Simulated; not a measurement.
## Notes on a calculation: AcBi2 in the CdI2-type structure

Method: PBE, scalar-relativistic; no spin polarisation; PAW, 600 eV, 8×8×4 k-mesh, Gaussian smearing of 0.05 eV; PAW files: the program's generated set soft_2.

The start was a prototype's sites filled with these elements, not a measured cell.

The first cell:

```
Ac Bi
1.0
     5.00020    0.00000    0.00000
    -2.50010    4.33030    0.00000
     0.00000    0.00000    8.06635
Ac Bi
1 2
Direct
  0.00000 0.00000 0.00000
  0.33333 0.66667 0.25200
  0.66667 0.33333 0.74800
```

The runs in order:

```
run  level  k-mesh                                   kind  V (Å³/atom)  P (GPa)  E − E(final) (meV/atom)  gap on the mesh (eV)
  1    PBE   4×4×4                             fixed cell        58.22     -2.9                        –                 metal
  2    PBE   4×4×4  shape and atoms relaxed, volume fixed        58.22     -0.3                        –                 metal
  3    PBE   4×4×4  shape and atoms relaxed, volume fixed        58.10     -0.3                        –                 metal
  4    PBE   8×8×4  shape and atoms relaxed, volume fixed        58.10     -1.8                    172.2                 metal
  5    PBE   8×8×4  shape and atoms relaxed, volume fixed        57.41     -2.0                    163.8                 metal
  6    PBE   8×8×4  shape and atoms relaxed, volume fixed        54.54     -2.7                    119.9                 metal
  7    PBE   8×8×4  shape and atoms relaxed, volume fixed        51.81     -3.7                     63.2                 metal
  8    PBE   8×8×4  shape and atoms relaxed, volume fixed        49.22     -4.4                      0.0                 metal
```

At this volume the pressure is -4.4 GPa, so the search was stopped short, and this level's equilibrium lies at a smaller volume.

The final structure (symmetry read at 0.01 Å). It takes space group P-3m1 (No. 164, trigonal). Conventional cell: a = 5.470 Å, b = 5.470 Å, c = 5.698 Å, α = 90.00°, β = 90.00°, γ = 120.00°. Ac (site symmetry -3m) is surrounded by 6 Bi at 3.61 Å. Bi (site symmetry 3m) is surrounded by 3 Ac at 3.61 Å and 3 Bi at 3.85 Å. (Shells end 15 % past the nearest neighbour.)

| atom | site | symmetry | x | y | z |
| --- | --- | --- | --- | --- | --- |
| Ac | 1a | -3m. | 0.0000 | 0.0000 | 0.0000 |
| Bi | 2d | 3m. | 0.3333 | 0.6667 | 0.3070 |

At the final geometry the gap, band path included, is zero (metallic). The runs in the table took roughly 28 core-minutes.

**Why it comes out so.**

With 51 valence electrons in the calculation's cell and no magnetic order, the bands, two electrons each, can't all be full or empty: band theory demands a metal. A formal count (Ac³⁺, Bi³⁻) falls 3 electrons a formula unit short of closing the anions' shells, so the anion bands keep holes, which fits the metal found.

For elements this heavy, spin–orbit coupling would shift levels and gaps; it isn't included here.
